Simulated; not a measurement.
Polymorphs of Te₂Pt, each relaxed with DFT-LDA with PAW potentials:

A: R-3m
a = b = 3.933 Å, c = 17.146 Å, α = β = 90.00°, γ = 120.00°

```
atom  site  symmetry       x       y       z
----  ----  --------  ------  ------  ------
Pt      3a       -3m  0.0000  0.0000  0.0000
Te      6c        3m  0.0000  0.0000  0.2521
```

B: P-3m1
a = 4.0198 Å, b = 4.0198 Å, c = 5.0909 Å, α = 90.00°, β = 90.00°, γ = 120.00°

```tsv
atom	site	symmetry	x	y	z
Te	2d	3m.	0.3333	0.6667	0.2633
Pt	1a	-3m.	0.0000	0.0000	0.0000
```

**Question.** Order them by energy per atom at 0 K (lowest first) at the level LDA.

**Answer.** B (+0 meV/atom), A (+55 meV/atom)

Constructed cells (a structure type filled with these elements, in neither database checked): A. Weakly bound layers, chains or molecules computed without a dispersion correction, so cells and soft constants are ill determined: A; B. All cells were relaxed under the symmetry of their starts (and spin orders); stability against distortions was not tested throughout. Rows with no word on spin ran without spin polarisation. Spin–orbit coupling is left out wherever it is not named.

Energies hold the estimated change up to a 700 eV cutoff; steps of a few meV lie near the error of the meshes.

Potentials: the earlier of the program's two PAW sets. The files were generated under PBE; for other functionals the program regenerates the frozen cores, and for LDA and PBEsol the local potential too.
